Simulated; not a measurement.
## Formation energy of zincblende-structured AcBi

Computed with an electronic-structure code (plane waves, PAW, 600 eV cutoff): PBEsol, scalar-relativistic, no spin polarisation, 8×8×8 k-mesh, Gaussian smearing of 0.05 eV; PAW files: the program's generated set soft_2.

The start was a prototype's sites filled with these elements, not a measured cell.

The structure is cubic, space group F-43m (No. 216). Conventional cell: a = 7.546 Å, b = 7.546 Å, c = 7.546 Å, α = 90.00°, β = 90.00°, γ = 90.00°. Around Ac (site symmetry -43m) lie 4 Bi at 3.27 Å. Bi (site symmetry -43m) has 4 Ac at 3.27 Å as nearest neighbours. (Neighbours are counted to 15 % beyond the shortest distance.)

The elements were computed in their standard states with the same datasets, cutoff and functional (metals past bismuth relaxed, though not below 94.5 % of their measured volumes, the rest of the way estimated from pressure and bulk modulus). Absolute energies hang on the potentials; compare differences alone.

Energy of the relaxed cell (2 atoms, smearing extrapolated to zero): -28101.254 eV. Elements, in eV/atom: Ac -15858.377, Bi -12242.003.

**Question.** What is the formation energy?

**Answer.** [-28101.254 − (1 × -15858.377 + 1 × -12242.003)] / 2 = -0.44 eV/atom, or -42 kJ per mole of atoms.

The value is for 0 K, without zero-point energy. A negative value shows stability against the elements alone, not against other compounds or structures.

Formal charges Ac³⁺, Bi³⁻ balance and leave closed shells on every ion, so a band insulator is expected, and the gap is 0.82 eV.

Kohn–Sham gaps of semilocal functionals lie under measured ones, often by a third or more. These numbers lack spin–orbit coupling.

Timing: 5 of the runs behind this (PBEsol single point; inputs of 2 atoms) needed 3.9 to 16 s of wall time each (median 4 s), on 4 threads (processor not recorded). The program was a development build.
